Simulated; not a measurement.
PdS2:
```
CELL_PARAMETERS angstrom
      5.49303     0.00000     0.00000
      0.00000     5.58612     0.00000
      0.00000     0.00000     8.80410
ATOMIC_POSITIONS crystal
  Pd 0.50000 0.00000 0.50000
  Pd 0.00000 0.00000 0.00000
  Pd 0.00000 0.50000 0.50000
  Pd 0.50000 0.50000 0.00000
  S  0.60529 0.11150 0.07137
  S  0.39471 0.88850 0.92863
  S  0.89471 0.88850 0.57137
  S  0.10529 0.11150 0.42863
  S  0.10529 0.38850 0.92863
  S  0.89471 0.61150 0.07137
  S  0.39471 0.61150 0.42863
  S  0.60529 0.38850 0.57137
```

Relaxed with PBE. Special points in fractions of this cell's reciprocal vectors: Γ (0.000, 0.000, 0.000); X (0.500, 0.000, 0.000); S (0.500, 0.500, 0.000); Y (0.000, 0.500, 0.000); Z (0.000, 0.000, 0.500); U (0.500, 0.000, 0.500); R (0.500, 0.500, 0.500); T (0.000, 0.500, 0.500).

Task: List the band energies nearest the valence-band maximum at these points for DFT-PBE with PAW potentials.

Result: In eV from the valence-band maximum; about four levels below and three above (degenerate sets whole), none deeper than 8.9 eV; points with the same levels are listed once.

| k | below | above |
|---|---|---|
| Γ | -0.93 -0.90 -0.64 0.00 | 1.64 1.71 2.06 2.07 |
| X | -0.49 -0.49 -0.41 -0.41 | 1.32 1.32 1.34 1.34 |
| S | -0.98 -0.98 -0.98 -0.98 | 0.77 0.77 0.77 0.77 |
| Y | -0.62 -0.62 -0.46 -0.46 | 1.40 1.40 1.40 1.40 |
| Z | -1.09 -1.09 -0.39 -0.39 | 1.55 1.55 2.09 2.09 |
| U | -0.55 -0.55 -0.55 -0.55 | 1.27 1.27 1.27 1.27 |
| R | -1.25 -1.25 -1.25 -1.25 | 0.79 0.79 0.79 0.79 |
| T | -0.69 -0.69 -0.69 -0.69 | 1.33 1.33 1.33 1.33 |

Space group Pbca. The first step of the workflow began from a Materials Project structure, measured or hypothetical; the Crystallography Open Database files this formula in space group No. 61, but the cells were not matched. Whether it is the stable phase at ambient conditions was not checked. Symmetry was held in the PBE relaxation; its stability against distortions is not shown here. The run is not spin-polarised. The volume lies over 15 % above that of the usual cell of this phase: another minimum, or an error of the functional. A crystal of weakly bound layers computed without a dispersion correction: the cell and the soft elastic constants depend strongly on that. Spin–orbit coupling is left out wherever it is not named.

Potentials: the earlier of the program's two PAW sets.
